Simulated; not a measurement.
What DFT gives for Na₃PaF₈

```
CELL_PARAMETERS angstrom
0.00000 5.55066 0.00000
5.55066 0.00000 0.00000
2.77533 2.77533 -5.54257
ATOMIC_POSITIONS crystal
Pa 0.00000 0.00000 0.00000
Na 0.75000 0.25000 0.50000
Na 0.25000 0.75000 0.50000
F 0.34890 0.34890 0.77480
F 0.34890 0.87630 0.77480
F 0.87630 0.87630 0.77480
F 0.87630 0.34890 0.77480
F 0.65110 0.12370 0.22520
F 0.65110 0.65110 0.22520
F 0.12370 0.65110 0.22520
F 0.12370 0.12370 0.22520
Na 0.50000 0.50000 0.00000
```

Level: r2SCAN, no spin polarisation; 500 eV; 5×5×5 Γ-centred mesh; fermi-dirac occupations (width 0.1 eV); the program, fixed geometry.

(1) How is the charge shared?

(2) What is the formation energy?

(3) What do density and ELF say about some of the short contacts?

(4) Is there a gap, and of what kind?

(5) Is the cell too large or too small?

(6) Where is the largest force?

(7) What is the character of the valence top and the conduction bottom?

Origin: a database entry at a rescaled volume.

Results:

(1) Bader charges in e: Na +0.92, Pa +3.28, F -0.76. In the mean Pa gives up most and F takes most.

(2) -3.59 eV an atom against the elements' usual phases (free molecules for gases, crystals otherwise, with no correction for O₂ or N₂), so it is bound against them; other compounds may still compete. Relaxing would lower it.

(3) Pa–F at 2.24 Å: least valence density 0.63 e/Å³ and ELF 0.26 there. F–Na at 2.42 Å: least valence density 0.09 e/Å³ and ELF 0.01 there, a closed-shell (ionic or weak) contact. F–F at 2.50 Å: least valence density 0.15 e/Å³ and ELF 0.04 there, a closed-shell (ionic or weak) contact. Both are smooth PAW fields, read partly inside the augmentation spheres.

(4) The gap is 4.61 eV, indirect (the least direct gap found is 4.63 eV).

(5) The pressure is -4.2 GPa (compression positive), so with the atoms held at these fractions the cell would first shrink. The principal stresses -5.2, -5.2, -2.3 GPa differ, so its shape would change too.

(6) The largest is on F10 (and as large on other atoms): 0.51 eV/Å, components (0.34, -0.34, -0.16). It makes 52° with the line to a nearest neighbour, Pa1 at 2.24 Å.

(7) Within 0.7 eV of the edges, the states project mainly on F p (97 %) below the gap and on Pa f (90 %) above it.

Cost: the run behind this (12 atoms in its input) took 1.7 min of wall time on one thread (processor not recorded). The program was a development build.
